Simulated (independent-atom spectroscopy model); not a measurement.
Model calculation of the refractive index n = 1 − δ + i β from Henke atomic scattering factors, independent atoms; the tables cover 30 eV to 30 keV.

The intended calculation: Cs₂KPrCl₆, density 2.819 g/cm³, photon energy 6930.3 eV.

Q: This was typed. What does the program do?

```yaml
formula: Cs2KPrCl6
density: 2819   # g/cm3
photon_energy: 6930.3   # eV
```

A: It runs and returns δ = 1.042e-02, β = 1.516e-03. The density was typed in kg/m³, 1000 times too large, and δ and β scale with it. The sound input gives δ = 1.042e-05 and β = 1.516e-06.
